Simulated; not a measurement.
HgTe (hypothetical cell of flat square nets of Hg and of Te, stacked in turn along c, space group No. 123) at seven volumes, DFT-r²SCAN+D4 with PAW potentials, shape and atoms relaxed at each. One row is withheld.

| V (Å³/atom) | P (GPa) |
|---|---|
| 27.942 | 3.43 |
| 28.863 | 2.04 |
| 29.784 | 0.91 |
| 30.705 | 0.00 |
| 31.626 | -0.73 |
| 32.547 | -1.26 |
| 33.468 | ? |

Task: Fit the shown pressures and predict the withheld one.

Result: P = (3/2)B₀(x^(7/2) − x^(5/2))[1 + (3/4)(B′ − 4)(x − 1)] with x = (V₀/V)^(2/3). Least squares on the six rows gives V₀ = 30.710 Å³/atom, B₀ = 26.7 GPa, B′ = 6.67. At V = 33.468, x = 0.9443 and P = -1.72 GPa. The run itself gave -1.68 GPa.

Space group P4/mmm, with the sites of L1₀ or tetragonal B2 but stretched far more along c. A made-up cell: these elements were put on the sites of a structure type; neither database checked (COD, Materials Project) lists it. It is not the phase usual at ambient conditions (space group No. 216). Symmetry was held in the r²SCAN+D4 relaxation; of distortions, only those at the zone centre were tested, and one pair of modes there is slightly imaginary (5.8i cm⁻¹), so the cell may not be a minimum. Scalar-relativistic: spin–orbit coupling is off unless named, which matters more the heavier the elements.

Potentials: the later of the program's two PAW sets.
